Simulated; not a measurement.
## Stress against strain in Ba

```
CELL_PARAMETERS angstrom
-2.50000 2.50000 2.50000
2.50000 -2.50000 2.50000
2.50000 2.50000 -2.50000
ATOMIC_POSITIONS crystal
Ba 0.00000 0.00000 0.00000
```

The structure is an experimental refinement, used without relaxation.

No spin–orbit coupling, which matters for the heavy atoms here.

Computed with DFT, PBEsol, all-electron LAPW, scalar-relativistic.

Numerical set-up: a Γ-centred 10×10×10 k mesh, Fermi–Dirac smearing of 0.05 eV, basis error target 0.5 meV/atom, no spin polarisation.

The strain is applied along the Cartesian axes of the cell as listed (the other components stay zero). Fractional coordinates are held (clamped ions).

σ is the change of stress from the unstrained cell, whose pressure is -0.60 GPa (positive in compression); in σ tension is positive, so slopes are stress–strain coefficients at that pressure. In a metal the k mesh adds noise.

Only quantities that a quadratic follows smoothly over the whole series are listed; rougher ones are left out.

```tsv
εzz	σzz (GPa)	σxx (GPa)
-0.0200	-0.22	-0.12
0.0000	0.00	0.00
0.0100	0.10	0.06
0.0200	0.20	0.12
```

**Question.** Fit the series and read off the stiffness at zero strain.

**Answer.** Least-squares fits y = p0 + p1 x + p2 x² to the rows give σzz (GPa): p1 = 10.5, p2 = -23; σxx (GPa): p1 = 6, p2 = -3.3e-14. So C11 = 10 GPa and C12 = 6 GPa, which gives B = (C11 + 2 C12)/3 = 7 GPa.

**Question.** One run, at εzz = -0.0100, is withheld. Predict its row.

**Answer.** The fits give -0.11, -0.06; the run gave -0.11, -0.06.

Time and hardware: 5 timed runs behind this took 4.3 to 5.7 s of wall time each (median 5.5 s), on one thread of Intel Xeon Platinum 8488C (Sapphire Rapids). Launch command: `dft run input.yaml --threads 1 --pin off --max-ram 3072MiB --backend cpu --events-out ev --progress --plain --runs-dir out`. The hosts were shared with other jobs. The program was a development build.
